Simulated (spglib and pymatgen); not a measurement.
WSeS in P3m1

Space group P3m1 (No. 156); a = b = 3.2534 Å, c = 36.9301 Å, α = β = 90.00°, γ = 120.00°

```tsv
atom	site	symmetry	x	y	z
W	1a	3m.	0.0000	0.0000	0.0939
W	1a	3m.	0.0000	0.0000	0.4696
W	1b	3m.	0.3333	0.6667	0.2818
W	1b	3m.	0.3333	0.6667	0.6576
Se	1a	3m.	0.0000	0.0000	0.7038
Se	1b	3m.	0.3333	0.6667	0.4234
Se	1b	3m.	0.3333	0.6667	0.5159
Se	1a	3m.	0.0000	0.0000	0.6113
S	1a	3m.	0.0000	0.0000	0.3238
S	1b	3m.	0.3333	0.6667	0.0519
S	1b	3m.	0.3333	0.6667	0.1359
S	1a	3m.	0.0000	0.0000	0.2398
```

Task: Do the factor-group analysis of the Γ-point phonons.

Result: Point group 3m, 12 atoms in the primitive cell, 36 modes. Γ = 12A1 + 12E. Acoustic: A1 + E. IR active: 11A1 + 11E. Raman active: 11A1 + 11E. Silent: none. (Labels as in phonopy's character tables, standard setting.)

Structure: Materials Project mp-1028488, relaxed with DFT. Worked out with spglib and pymatgen to 0.01 Å.
